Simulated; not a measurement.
## How the vibrations of Y2C change with volume

These are results of DFT LDA, scalar-relativistic, plane waves, PAW, not measurements. Plane waves to 420 eV; Γ-centred k mesh 12×12×12; Fermi-Dirac smearing of 0.15 eV. No spin polarisation. Phonons by linear response, acoustic sum rule imposed.

Equilibrium structure at this level:
```
Y C
1.0
     1.76574    1.01945    6.01979
    -1.76574    1.01945    6.01979
     0.00000   -2.03891    6.01979
Y C
2 1
Cartesian
  0.0000 0.0000 4.6958
  0.0000 0.0000 13.3636
  0.0000 0.0000 0.0000
```

In a metal, frequencies depend on the k mesh and the smearing, soft modes most.

Cells at 0.98 and 1.02 times the equilibrium volume were relaxed in shape and atoms as far as symmetry leaves them free; γ = −d ln ν / d ln V, modes matched by rank.

Task: Give the optical frequencies at Γ (cm⁻¹) at the three volumes and the mode Grüneisen parameters.

Result:
```csv
0.98 V,V,1.02 V,γ,degeneracy
142,140,138,0.64,2
233,229,225,0.92,1
371,366,361,0.70,2
418,412,405,0.81,1
```

Task: What pressures hold the two strained cells, and what bulk modulus follows?

Result: 1.31 GPa at 0.98 V and -1.18 GPa at 1.02 V, so B = −dP/d ln V ≈ 62 GPa.

Wall-clock times, where recorded: LDA cell relaxation (3 atoms), 19 s; LDA fixed-volume relaxation (2 runs, 3 atoms), 62 to 63 s each; LDA phonon run (3 runs), 2.4 to 7.4 min each. They ran on one thread of AMD EPYC 9R45 (Zen 5) or Arm Neoverse V1. This isn't a like-for-like benchmark. The hosts were shared, and the program was a development build.
